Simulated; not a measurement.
Data:

CdF$_{2}$ (fluorite, Fm-3m), a = b = c = 5.418 Å, α = β = γ = 90.00°; the cell used has 3 atoms.

This is the HSE06-relaxed structure.

Q: All from HSE06 (plane waves, PAW), unless another level is named. Predict the gap with spin–orbit coupling.

A: 5.14 eV (at the special points and the edges found without it).

Q: What about the smallest direct gap on the standard path?

A: 5.75 eV.

Q: And the valence-band maximum?

A: at W.

Q: Predict the conduction-band minimum.

A: at Γ.

Symmetry was held in the HSE06 relaxation. The hybrid was solved on a coarse mesh, the path and, where they were found, the r²SCAN edge points; its band edges are the extreme levels among these. Scalar-relativistic: spin–orbit coupling is off unless named, which matters more the heavier the elements.

Potentials: the later of the program's two PAW sets.
